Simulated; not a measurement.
**From formation energies to a reaction energy: ZrGa2S2**

The calculation used DFT PBE, scalar-relativistic, plane waves, PAW. Settings: cutoff 420 eV, Γ-centred meshes spaced at most about 0.3 Å⁻¹, and about 0.25 Å⁻¹ or finer for metals (2π included), Gaussian smearing. No spin polarisation.

Formation energies are uncorrected and refer to the elements' standard structures at the same level.

These are static total energies at zero pressure. Weakly bound directions are ill-defined at this level, which has no dispersion term (ZrS2 P-3m1). The reference form of S is held partly by dispersion forces, which this level lacks.

A trial structure of ZrGa2S2 (reached from: random cell; relaxed: space group P6/mmm (No. 191), a = 4.675 Å, c = 5.214 Å) has a formation energy of -0.372 eV/atom. At its composition the lowest mixture among the elements and 19 reference phases computed alike (others may be missing) consists of these:

```csv
phase,source,ΔE_f (eV/atom)
Ga (solid),element,-0.001
ZrS2 (P-3m1),COD,-1.566
```

The lowest database cell of Ga (-0.001) lies slightly below the reference, hence the non-zero entry.

Q: Write the balanced decomposition and find its energy per atom, per formula unit and per mole of formula units.

A: Balancing Zr, Ga and S gives ZrGa2S2 → 2 Ga + ZrS2. The left side holds 5 atoms, and the products take 2/5 (Ga) and 3/5 (ZrS2) of them. The mixture therefore lies at 2/5 × (-0.001) + 3/5 × (-1.566) = -0.940 eV/atom. The reaction energy is -0.940 − (-0.372) = -0.568 eV/atom. Times 5 atoms that is -2.840 eV per ZrGa2S2, and times 96.485 it is -274 kJ per mole of ZrGa2S2. Decomposition is downhill, so the trial structure is unstable against this mixture.
